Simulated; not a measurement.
## SnPt, relaxation

Input:

```yaml
crystal:
  lattice:
    - [2.013508, 3.487494, 0.0]
    - [-2.013508, 3.487494, 0.0]
    - [0.0, 0.0, 5.335553]
  atoms:
    - { symbol: Pt, position: [0.0, 0.0, 0.0] }
    - { symbol: Pt, position: [0.0, 0.0, 0.5] }
    - { symbol: Sn, position: [0.3333, 0.3334, 0.25] }
    - { symbol: Sn, position: [0.6666, 0.6667, 0.75] }
  symmetry: { tolerance: 0.0003 }
kpoints:
  mp_grid: { grid: [7, 7, 5], shift: [0, 0, 0] }
magnetization:
  spin_polarized: false
scf:
  occupations: { method: cold, width: 0.0326 }
  lower_state_search: "off"
hamiltonian:
  pseudopotentials: { kind: paw }
  xc: r2scan
basis:
  ecutwfc: 500
  fft_grid_basis: typed
relax:
  max_steps: 80
  cell: { p_target: 0.0 }
output:
  forces: true
  stress: true
  eigenvalues: true
  bader: true
  populations: true
  elf: true
  write_potential: true
  volumetric_format: npy
  dos:
    e_range: [-12, 8]
    de: 0.05
    projected: { site_lists: { Pt: [Pt], Sn: [Sn] } }
checkpoint:
  read: saved_state
```

Run with:

```bash
dft run input.yaml --threads 2 --pin off --max-ram 2560MiB --backend cpu --events-out ev --progress --plain --runs-dir out
```

Origin of the cell: a known structure type with other elements, at an estimated volume, so it need not be a known compound.

The saved state is a converged single point of the same cell.

Steps («new basis» is an SCF on plane waves selected anew at the same cell):

```csv
step,ΔF (meV/atom),max force component (eV/Å),P (GPa),volume (Å³),SCF iterations,step was
1,0.0,0.000,14.08,74.93,6,accepted
2,-40.5,0.000,-6.14,84.79,7,accepted
3,-60.2,0.000,-1.15,81.55,6,accepted
4,-60.9,0.000,-0.01,80.94,4,accepted
5,-60.9,0.000,0.00,80.93,4,accepted
6,-61.3,0.000,0.01,80.93,5,new basis
```

Step 1, with forces in eV/Å:

```xyz
4
Lattice="2.014 3.487 0.000 -2.014 3.487 0.000 0.000 0.000 5.336" Properties=species:S:1:pos:R:3:forces:R:3 pbc="T T T" step=1
Pt    0.000    0.000    0.000    0.000    0.000    0.000
Pt    0.000    0.000    2.668    0.000    0.000    0.000
Sn    0.000    2.325    1.334    0.000    0.000    0.000
Sn    0.000    4.650    4.002    0.000    0.000    0.000
```

Step 2, with forces in eV/Å:

```xyz
4
Lattice="2.091 3.622 0.000 -2.091 3.622 0.000 0.000 0.000 5.596" Properties=species:S:1:pos:R:3:forces:R:3 pbc="T T T" step=2
Pt    0.000    0.000    0.000    0.000    0.000    0.000
Pt    0.000    0.000    2.798    0.000    0.000    0.000
Sn    0.000    2.415    1.399    0.000    0.000    0.000
Sn    0.000    4.830    4.197    0.000    0.000    0.000
```

Step 3, with forces in eV/Å:

```xyz
4
Lattice="2.068 3.581 0.000 -2.068 3.581 0.000 0.000 0.000 5.507" Properties=species:S:1:pos:R:3:forces:R:3 pbc="T T T" step=3
Pt    0.000    0.000    0.000    0.000    0.000    0.000
Pt    0.000    0.000    2.753    0.000    0.000    0.000
Sn    0.000    2.387    1.377    0.000    0.000    0.000
Sn    0.000    4.775    4.130    0.000    0.000    0.000
```

Step 6, with forces in eV/Å:

```xyz
4
Lattice="2.064 3.574 0.000 -2.064 3.574 0.000 0.000 0.000 5.486" Properties=species:S:1:pos:R:3:forces:R:3 pbc="T T T" step=6
Pt    0.000    0.000    0.000    0.000    0.000    0.000
Pt    0.000    0.000    2.743    0.000    0.000    0.000
Sn    0.000    2.383    1.372    0.000    0.000    0.000
Sn    0.000    4.765    4.115    0.000    0.000    0.000
```

```yaml
Free_energy_lowered_by: 61.3 meV/atom
Volume_change: 8.00 %
Final_pressure: 0.01 GPa
Relaxation_steps_listed: 6
Gap_on_the_mesh: none (metal)
```

Caveats: no moments, though an odd count or open d shells may carry them; no spin-orbit coupling, though heavy elements are present; the relaxation held the start's symmetry, so the end may be a saddle point.

It ran for 51 s of wall time on 2 CPU thread(s) of a shared host, from a saved density.
